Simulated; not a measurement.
MgO:
```yaml
crystal:
  lattice:
    - [2.89941, 0.00000, 0.00000]
    - [-1.44970, 2.51096, 0.00000]
    - [0.00000, 0.00000, 2.64471]
  atoms:
    - { symbol: Mg, position: [0.00000, 0.00000, 0.00000] }
    - { symbol: O, position: [0.66667, 0.33333, 0.50000] }
```

Relaxed with HSE06. Special points in fractions of this cell's reciprocal vectors: Γ (0.000, 0.000, 0.000); M (0.500, 0.000, 0.000); K (0.333, 0.333, 0.000); A (0.000, 0.000, 0.500); L (0.500, 0.000, 0.500); H (0.333, 0.333, 0.500).

Problem. List the three highest valence-band energies at these points for HSE06 in a plane-wave PAW code.

Solution. In eV from the valence-band maximum; … stands for the conduction levels, left out here, the lowest of which lies at 4.93 eV at Γ.

```csv
k,below,above
Γ,-0.66 -0.66 -0.43,…
M,-5.37 -1.46 -0.05,…
K,-4.04 -4.04 0.00,…
A,-5.87 -0.09 -0.09,…
L,-4.13 -3.74 -0.93,…
H,-3.92 -2.78 -2.76,…
```

Space group P-6m2. The cell is a constructed one: a structure type filled with these elements; the Crystallography Open Database copy checked does not list it. It is not the phase usual at ambient conditions (space group No. 225). Symmetry was held in the HSE06 relaxation; its stability against distortions is not shown here. The hybrid was solved on an 8×8×8 mesh and the path; its band edges are the extreme levels among these.

Potentials: the later of the program's two PAW sets.
